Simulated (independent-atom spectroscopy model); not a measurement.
Calculated for a thin film: kinematic factor at the mean atomic weight, Rutherford cross section in the laboratory frame with L'Ecuyer screening, area = atoms × cross section. Energy loss, isotope splitting and nuclear resonances are left out, resolution is ideal, and atoms about as light as the ion give no peak. Conditions: 0.2 MeV ¹H ions, scattering angle 170°.

Problem. Which composition gives this spectrum?

```
energy (keV)  relative intensity
       190.1                11.1
       192.6               100.0
       196.1                59.1
```

In this model the signal per atom, relative to the largest, is 0.188 for the peak at 190.1, 0.339 for the peak at 192.6, 1.00 for the peak at 196.1.

A. TlPd₅Se
B. Tl₂PdSe₂
C. Tl₂Pd₃Se₂
D. TlPd₂Se₃

Solution. A. Assignments: 190.1 Se, 192.6 Pd, 196.1 Tl. Intensity over signal per atom gives Se 11.1/0.188 ≈ 59, Pd 100.0/0.339 ≈ 300, Tl 59.1/1.00 ≈ 59, in the ratio 1 : 5 : 1.
